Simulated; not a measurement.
An elastic tensor (GPa, Voigt order, standard axes) from the unnamed program at the PBEsol level (PAW):

|  | 1 | 2 | 3 | 4 | 5 | 6 |
|---|---|---|---|---|---|---|
| 1 | 29.6 | 3.5 | 3.5 | 0.0 | 0.0 | 0.0 |
| 2 | 3.5 | 29.6 | 3.5 | 0.0 | 0.0 | 0.0 |
| 3 | 3.5 | 3.5 | 29.6 | 0.0 | 0.0 | 0.0 |
| 4 | 0.0 | 0.0 | 0.0 | 3.5 | 0.0 | 0.0 |
| 5 | 0.0 | 0.0 | 0.0 | 0.0 | 3.5 | 0.0 |
| 6 | 0.0 | 0.0 | 0.0 | 0.0 | 0.0 | 3.5 |

Task: Pick the material that matches.
A) KI, rock salt
B) NaH, rock salt
C) GaN, rock salt
D) YSe, rock salt

Result: A, KI, rock salt

Space group Fm-3m (rock salt). The PBEsol relaxation kept the symmetry of its start. Scalar-relativistic: spin–orbit coupling is off unless named, which matters more the heavier the elements.

Potentials: the later of the program's two PAW sets.
